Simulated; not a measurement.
ReO3:
Space group Pm-3m (No. 221); a = b = c = 3.723 Å, α = β = γ = 90.00°

| atom | site | symmetry | x | y | z |
|---|---|---|---|---|---|
| Re | 1a | m-3m | 0.0000 | 0.0000 | 0.0000 |
| O | 3d | 4/mm.m | 0.0000 | 0.0000 | 0.5000 |

Relaxed with LDA.

Problem. Decompose the optical modes at the zone centre into irreducible representations, and say which are infrared and Raman allowed.

Solution. Point group m-3m: Γ_opt = 2T1u + T2u. Infrared: T1u. Raman: none.

Problem. Assign frequencies (DFPT, plane-wave PAW LDA).

Solution. T2u 377, T1u 381, T1u 744 cm⁻¹.

Symmetry was held in the LDA relaxation; of distortions, only those at the zone centre were tested. No spin polarisation was allowed. With an odd number of electrons in the cell and no spin polarisation, the count alone makes it a metal. As this level gives no gap, phonon frequencies hold no LO–TO term and depend on the k-mesh and smearing (Fermi–Dirac, 0.1 eV here). Scalar-relativistic: spin–orbit coupling is off unless named, which matters more the heavier the elements.

Potentials: the later of the program's two PAW sets.
